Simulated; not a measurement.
ZnF$_{2}$ (rutile, P4_2/mnm) at seven volumes, DFT-HSE06 with PAW potentials, shape and atoms relaxed at each. One row is withheld.

```csv
V (Å³/atom),P (GPa)
10.710,?
11.063,7.72
11.416,3.52
11.769,0.00
12.122,-2.85
12.475,-5.06
12.828,-6.62
```

Question: Fit the shown pressures and predict the withheld one.

Answer: P = (3/2)B₀(x^(7/2) − x^(5/2))[1 + (3/4)(B′ − 4)(x − 1)] with x = (V₀/V)^(2/3). Least squares on the six rows gives V₀ = 11.765 Å³/atom, B₀ = 103 GPa, B′ = 6.60. At V = 10.710, x = 1.0646 and P = 13.15 GPa. The run itself gave 12.73 GPa.

The HSE06 relaxation kept the symmetry of its start.

Potentials: the later of the program's two PAW sets.
